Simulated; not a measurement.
Co:
```yaml
crystal:
  lattice:
    - [2.35142, 0.00000, 0.00000]
    - [-1.17571, 2.03639, 0.00000]
    - [0.00000, 0.00000, 26.00000]
  atoms:
    - { symbol: Co, position: [0.00000, 0.00000, 0.50000] }
```
The run is spin-polarised; directions of the spins, atom by atom: ↑.
The layer is periodic in x and y and isolated along z.

In-plane strain on the PBE-relaxed layer, atoms relaxed; PBE (plane waves, PAW). Strained cells keep their symmetry and size, so buckling under compression is not allowed; words on stability below refer to the unstrained layer.

| strain x / y (%) | ΔE (meV/atom) | tension xx (N/m) | tension yy (N/m) | work function (eV) |
|---|---|---|---|---|
| -4 / -4 | 75.5 | -6.98 | -6.98 | 5.31 |
| -2 / -2 | 17.8 | -3.13 | -3.13 | 5.24 |
| -1 / 0 | 1.6 | -1.07 | -0.40 | 5.19 |
| 0 / 0 | 0.0 | 0.00 | 0.00 | 5.17 |
| 1 / 0 | 1.5 | 0.99 | 0.39 | 5.16 |
| 2 / 2 | 16.4 | 2.63 | 2.63 | 5.10 |
| 4 / 4 | 62.5 | 4.74 | 4.74 | 5.04 |

Space group P6/mmm (flat triangular-type). The layer was typed in or built on a layer type; whether it exists free-standing was not checked. It is flat by the symmetry kept. The PBE relaxation kept the symmetry of its start; whether a distortion lowers the energy is not shown. Magnetic state: ferromagnetic, chosen from 2 collinear starts compared on coarse meshes (ties went to the first, and starts can fall back to one state), not a proven ground state.

Potentials: the later of the program's two PAW sets.
